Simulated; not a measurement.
Relaxed candidate structures of Hf₃N₄:

A. Im-3m (No. 229), cI14, AFLOW prototype A4B3_cI14_229_c_b (as in Pt3O4); a = 5.439 Å, b = 5.439 Å, c = 5.439 Å, α = 90.00°, β = 90.00°, γ = 90.00°; N 8c (0.250, 0.250, 0.250); Hf 6b (0.000, 0.000, 0.500); non-magnetic

B. I-43d (No. 220), cI28; a = b = c = 6.708 Å, α = β = γ = 90.00°; Hf 12a (0.000, 0.250, 0.375); N 16c (0.065, 0.065, 0.065); non-magnetic

C. P6₃/m (No. 176), hP14; a = b = 8.7047 Å, c = 3.5496 Å, α = β = 90.00°, γ = 120.00°; Hf 6h (0.153, 0.405, 0.250); N 6h (0.327, 0.313, 0.250); N 2c (0.333, 0.667, 0.250); non-magnetic

D. Fd-3m, origin choice 1 (No. 227), cF56; a = b = c = 9.0424 Å, α = β = γ = 90.00°; Hf 16c (0.125, 0.125, 0.125); Hf 8b (0.500, 0.500, 0.500); N 32e (0.367, 0.367, 0.367); non-magnetic

### Question
Order them by energy per atom (lowest first) at the level r2SCAN (plane waves to 500 eV, PAW, scalar-relativistic).

### Answer
D (reference, the lowest among the structures calculated here), B (+0.069 eV/atom), C (+0.132 eV/atom), A (+1.19 eV/atom)

### Question
Give each candidate's band gap.

### Answer
No gap: A. B: 1.36 eV (no spin-orbit coupling); C: 2.89 eV (no spin-orbit coupling); D: 1.29 eV (no spin-orbit coupling).

Each run could gain symmetry but not lose that of its start, so entries can be saddle points. All of these are generated cells (placed on structure types, drawn at random, substituted or restacked) that were not matched to a known phase here. Each structure is listed in the lowest spin state found for it. The real structure of this composition may not be among these. Energies are at zero temperature and pressure, without zero-point motion. Each cell has its own k-point mesh; energy differences are given only to the digits this allows. No spin polarisation in the result. Gaps of cells over 8 atoms come from the SCF mesh and high-symmetry points alone.
